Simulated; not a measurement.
BeSnP2, ordered on the zincblende lattice (P-4m2) with 4 atoms a cell, relaxed with r2SCAN: 6 runs, each a calculation of independent-particle optics. Space group P-4m2 (No. 115), tetragonal; a = 3.860 Å, c = 5.385 Å in the conventional setting, 20.06 Å³ an atom. Around Be lie 4 P at 2.22 Å; around P lie 2 Be at 2.22 Å and 2 Sn at 2.50 Å; around Sn lie 4 P at 2.50 Å. No spin polarisation and no zero-point or thermal motion; the cell was built from a prototype and may be hypothetical.

```yaml
crystal:
  lattice:
    - [3.86036, 0.00000, 0.00000]
    - [0.00000, 3.86036, 0.00000]
    - [0.00000, 0.00000, 5.38455]
  atoms:
    - { symbol: Be, position: [0.00000, 0.00000, 0.00000] }
    - { symbol: P, position: [0.00000, 0.50000, 0.20434] }
    - { symbol: Sn, position: [0.50000, 0.50000, 0.50000] }
    - { symbol: P, position: [0.50000, 0.00000, 0.79566] }
```

On meshes this coarse, single peaks can be features of the mesh. No local fields, no excitons; the zone sum runs over the cells of the mesh, and ε∞ includes the bands left out of the spectrum. Up to four peaks are listed, those above 15 % of the tallest and inside the complete range; the four can differ from row to row. Rows marked drawn have settings drawn at random (some not listed).

| functional | k mesh | broadening (eV) | scissors (eV) | range (eV) | settings | direct gap on the mesh before scissors (eV) | ε∞ xx | ε∞ yy | ε∞ zz | complete up to (eV) | tallest peaks of mean ε₂ (eV) |
| --- | --- | --- | --- | --- | --- | --- | --- | --- | --- | --- | --- |
| PBE | 6×6×4 | 0.1 | 0.00 | 0–12 | chosen | 1.28 | 11.43 | 11.43 | 12.02 | 12.0 | 2.80 3.90 4.30 5.10 |
| r2SCAN | 6×6×4 | 0.1 | 0.00 | 0–12 | chosen | 1.61 | 9.98 | 9.98 | 10.59 | 12.0 | 4.30 4.65 5.55 6.00 |
| PBE | 6×6×4 | 0.1 | 0.77 (to HSE06) | 0–12 | chosen | 1.28 | 9.74 | 9.74 | 10.25 | 12.0 | 3.60 4.70 5.05 5.90 |
| LDA | 6×6×4 | 0.03 | 0.60 | 0–20 | drawn | 1.12 | 10.61 | 10.61 | 11.14 | 20.0 | 3.30 4.40 4.80 5.60 |
| LDA | 4×4×4 | 0.05 | 1.00 | 2–15 | drawn | 1.11 | 9.86 | 9.86 | 10.35 | 15.0 | 3.65 4.80 5.20 6.05 |
| PBEsol | 4×4×4 | 0.03 | 1.00 | 0–6 | drawn | 1.18 | 9.71 | 9.71 | 10.19 | 6.0 | 3.70 4.50 4.80 5.20 |

The fundamental gap is indirect (0.54 eV with PBE on 6×6×4); the table holds the direct one.

No spin-orbit coupling is included; it can move band edges with weight on the heavy atoms by tenths of an eV.

Timing: 6 timed runs behind this (inputs of 4 atoms) took 6.6 to 26 s of wall time each (median 16 s), on 4 threads of Arm Neoverse V1. Launch command: `dft run input.yaml --threads 4 --pin off --max-ram 3686MiB --backend cpu --events-out ev --progress --plain --runs-dir out`. The hosts were shared, so the times are rough. The program was a development build.
